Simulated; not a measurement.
Monolayer Ga$_{2}$O$_{3}$ (polar In2Se3 (zinc-blende-like)-type, P3m1 in the vacuum cell, 5 atoms) under equal strain ε along x and y, atoms relaxed, the unnamed program at the r²SCAN+D4 level (PAW). Strained cells keep size and symmetry, so buckling is not allowed; words on stability below refer to the unstrained layer.

```csv
ε (%),tension xx (N/m),gap on the k-mesh (eV)
-4,-14.02,2.45
-2,-6.53,2.34
0,0.00,2.07
2,?,?
4,10.43,1.50
```

Q: Fit the shown tensions and predict the withheld one.

A: A parabola gives σ = 0.01 + 305.5ε + (-1129)ε² N/m, whose slope estimates C11 + C12. At ε = 0.02 that is 5.67 N/m. The run itself gave 5.64 N/m.

Q: Do the same for the gap, with a straight line.

A: E_g = 2.03 + (-12.29)ε eV gives 1.78 eV. The run gave 1.78 eV.

The layer was typed in or built on a layer type; whether it exists free-standing was not checked. The cell was relaxed with r²SCAN+D4 under the symmetry of its start; its stability against distortions is not shown here. Scalar-relativistic: spin–orbit coupling is off unless named, which matters more the heavier the elements.

Potentials: the later of the program's two PAW sets.
